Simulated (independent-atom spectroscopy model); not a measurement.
Simulated ion backscattering from a thin film (Rutherford cross sections with L'Ecuyer screening, mean atomic weights, no energy loss or resonances); ideal resolution, and atoms about as light as the ion give no peak. Conditions: 1 MeV ⁴He ions, scattering angle 160°.

**Question.** Which composition gives this spectrum?

```
energy (keV)  relative intensity
         873                20.0
         906                33.9
         923               100.0
```

In this model the signal per atom, relative to the largest, is 0.400 for the peak at 873, 0.678 for the peak at 906, 1.00 for the peak at 923.

A. GdInPt₄
B. Gd₂In₃Pt
C. Gd₂In₃Pt₄
D. GdInPt₂

**Answer.** D. Assignments: 873 In, 906 Gd, 923 Pt. Intensity over signal per atom gives In 20.0/0.400 ≈ 50, Gd 33.9/0.678 ≈ 50, Pt 100.0/1.00 ≈ 100, in the ratio 1 : 1 : 2.
